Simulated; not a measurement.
Level: r2SCAN, no spin polarisation; 500 eV; 7×4×7 Γ-centred mesh; fermi-dirac occupations (width 0.0314 eV); the program, fixed geometry.

Computed maps in the lattice plane spanned by a (left to right, 3.58 Å, 11 points from zero) and c (bottom to top, 6.77 Å, 21 points from zero), 75° apart, at height 0.000 along b. The fields are smooth PAW ones with compensation charges, not the true ones near nuclei.

Valence density. Digits on a logarithmic scale: 0 up to 0.03 e/Å³, each further digit a factor of 1.6, 9 from 1.3 e/Å³ up:
```
99965444589
99865666568
66666777766
55567999976
54457999987
54457999997
54446899997
54345689987
54334567766
44444445555
45555444444
56677654334
57899865434
57999986444
57999997544
57899997544
56799997655
66677776666
98656665689
99854445699
99964444699
```

ELF. Ten even steps from '0' (0.07) to '9' (0.95):
```
98400332017
55103676401
01027888850
10158866885
41267731587
51147720277
51026763477
41014677777
31001467765
11111124443
13444211111
35677641001
47777764101
57743676201
57720277411
47851377621
15886688510
00588887201
51046763015
97102330048
99400110049
```

The cell is Cr3Se4. Which atoms lie within 0.2 Å of this plane, and where (fractions of a and c)?

Cr at (0.00, 0.00), Se at (0.36, 0.27), Se at (0.64, 0.73). The whole cell:
```
CELL_PARAMETERS angstrom
0.00000 3.58049 0.00000
5.94729 0.00000 0.00000
-2.81955 1.79025 -5.88470
ATOMIC_POSITIONS crystal
Cr 0.00000 0.00000 0.00000
Cr 0.26300 0.72500 0.47400
Cr 0.73700 0.27500 0.52600
Se 0.36350 0.99150 0.27300
Se 0.63650 0.00850 0.72700
Se 0.87600 0.44400 0.24800
Se 0.12400 0.55600 0.75200
```

Origin: a known structure type with other elements, at an estimated volume, so it need not be a known compound. Caveats: no spin polarisation, so a magnetic state may lie lower.

Run time: the run behind this (7 atoms in its input) took 86 s of wall time on one thread (processor not recorded). The program was a development build.
